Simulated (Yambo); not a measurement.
Data:

```xyz
3
Lattice="0.0000 4.0446 4.0446 4.0446 0.0000 4.0446 4.0446 4.0446 0.0000" Properties=species:S:1:pos:R:3 pbc="T T T"
K      6.0669     6.0669     6.0669
K      2.0223     2.0223     2.0223
Te     0.0000     0.0000     0.0000
```

Workflow: PBE (stringent potentials; pw.x of Quantum ESPRESSO, ONCV potentials, without SOC), then G0W0 in Yambo (2×2×2 Γ-centred k mesh, bands 5 to 373 and a 12 Ry block in the screening, 373 bands in G with the Bruneval-Gonze terminator, plasmon pole fitted at 27.2 eV).

Q: Give the PBE and G0W0 gaps between the band edges found on this mesh, and say where the edges lie.

A: Edges: L → Γ. PBE: 2.26 eV; G0W0: 3.75 eV. Nearest settings tried, and what they do to the gap: 196 bands in G: -4 meV; 196 bands in W, 196 bands in G: -59 meV; 7 Ry block (307 vectors against 645): -41 meV. Not varied: mesh. So the settings aren't converged at that level. The k mesh is coarse. Without spin-orbit coupling, band edges of such heavy elements can be off by tenths of an eV.

Geometry relaxed with PBEsol.
